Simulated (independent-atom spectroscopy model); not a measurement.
**X-ray reflectivity of Nb / SiO₂**

Model calculation of the specular X-ray reflectivity by Parratt recursion with Névot-Croce roughness and Henke factors; no beam divergence or background; θ is the grazing angle of incidence, not 2θ. Photon energy 8047.8 eV; layers from the top.

```tsv
layer	density (g/cm³)	thickness (nm)	roughness of its top (nm)
Nb	7.92	2.74	0.91
SiO₂	2.2	substrate	0.26
```

| θ (°) | log₁₀ R |
| --- | --- |
| 0.1 | -0.02 |
| 0.15 | -0.03 |
| 0.2 | -0.05 |
| 0.25 | -0.48 |
| 0.3 | -0.73 |
| 0.35 | -0.92 |
| 0.4 | -1.08 |
| 0.45 | -1.23 |
| 0.5 | -1.37 |
| 0.55 | -1.51 |
| 0.6 | -1.64 |
| 0.65 | -1.77 |
| 0.7 | -1.90 |
| 0.75 | -2.04 |
| 0.8 | -2.17 |
| 0.85 | -2.31 |
| 0.9 | -2.45 |
| 0.95 | -2.59 |
| 1 | -2.74 |
| 1.05 | -2.89 |
| 1.1 | -3.04 |
| 1.15 | -3.20 |
| 1.2 | -3.36 |
| 1.25 | -3.52 |
| 1.3 | -3.68 |
| 1.35 | -3.83 |
| 1.4 | -3.97 |
| 1.45 | -4.10 |
| 1.5 | -4.20 |
| 1.55 | -4.28 |
| 1.6 | -4.34 |
| 1.65 | -4.39 |
| 1.7 | -4.42 |
| 1.75 | -4.46 |
| 1.8 | -4.49 |
| 1.85 | -4.52 |
| 1.9 | -4.56 |
| 1.95 | -4.59 |
| 2 | -4.63 |
| 2.05 | -4.68 |

The reflectivity stays below one half from 0.25° on. Away from its ends the grid shows no minima deeper than 0.02 in log₁₀ R, and log₁₀ R is -4.7 at 2.05°.
